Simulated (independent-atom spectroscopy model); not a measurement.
Model calculation of the angle-resolved photoelectron peak ratio of a uniform film on a substrate, with effective attenuation lengths from TPP-2M inelastic mean free paths (nominal band gaps) corrected for elastic scattering by the single-scattering albedo, Dirac-Hartree-Slater cross sections, magic-angle geometry in the dipole approximation. Angles are from the surface normal. Film LiNbO₃ (4.12 g/cm³) on Si (2.33 g/cm³), photon energy 1486.7 eV, peaks O 1s (film) and Si 2s (substrate).

Attenuation lengths: 1.75 nm for the film peak in the film, 2.32 nm for the substrate peak in the film and 2.75 nm in the substrate.

Q: The model is R = R∞·[1 − exp(−d/(L_f cos θ))]/exp(−d/(L_s cos θ)), with L_f and L_s the lengths of the film and substrate peaks in the film, and R∞ = 1.955 the ratio of the two bulk signals. How thick is the film?

| emission angle (°) | film/substrate ratio |
| --- | --- |
| 0 | 10.8 |
| 10 | 11.2 |
| 20 | 12.4 |
| 30 | 14.8 |
| 40 | 19.8 |
| 45 | 24.4 |
| 50 | 31.8 |
| 55 | 45.0 |

A: d = 4.2 nm. At normal emission 1 − exp(−d/L_f) = 0.909 and exp(−d/L_s) = 0.164, which gives R ≈ 10.8.
